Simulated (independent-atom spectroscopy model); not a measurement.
**X-ray reflectivity of LiF / Si**

Model calculation of the specular X-ray reflectivity by Parratt recursion with Névot-Croce roughness and Henke factors; no beam divergence or background; θ is the grazing angle of incidence, not 2θ. Photon energy 8047.8 eV; layers from the top.

```tsv
layer	density (g/cm³)	thickness (nm)	roughness of its top (nm)
LiF	2.29	4.89	0.46
Si	2.33	substrate	0.55
```

(θ (°), log₁₀ R): (0.100, 0.00), (0.150, -0.01), (0.200, -0.03), (0.250, -0.88), (0.300, -1.50), (0.350, -1.92), (0.400, -2.26), (0.450, -2.54), (0.500, -2.77), (0.550, -2.95), (0.600, -3.11), (0.650, -3.23), (0.700, -3.35), (0.750, -3.45), (0.800, -3.55), (0.850, -3.65), (0.900, -3.76), (0.950, -3.87), (1.000, -3.98), (1.050, -4.10), (1.100, -4.22), (1.150, -4.35), (1.200, -4.48), (1.250, -4.60), (1.300, -4.72), (1.350, -4.83), (1.400, -4.92), (1.450, -5.00), (1.500, -5.07), (1.550, -5.13), (1.600, -5.19), (1.650, -5.25), (1.700, -5.31), (1.750, -5.37), (1.800, -5.45), (1.850, -5.53), (1.900, -5.61), (1.950, -5.71), (2.000, -5.81), (2.050, -5.91), (2.100, -6.01), (2.150, -6.12), (2.200, -6.21), (2.250, -6.30), (2.300, -6.39), (2.350, -6.46), (2.400, -6.53), (2.450, -6.59), (2.500, -6.65), (2.550, -6.72), (2.600, -6.78), (2.650, -6.85), (2.700, -6.93), (2.750, -7.01), (2.800, -7.10), (2.850, -7.19), (2.900, -7.29), (2.950, -7.38), (3.000, -7.48), (3.050, -7.58)

The reflectivity stays below one half from 0.25° on. Away from its ends the grid shows no minima deeper than 0.02 in log₁₀ R, and log₁₀ R is -7.6 at 3.05°.
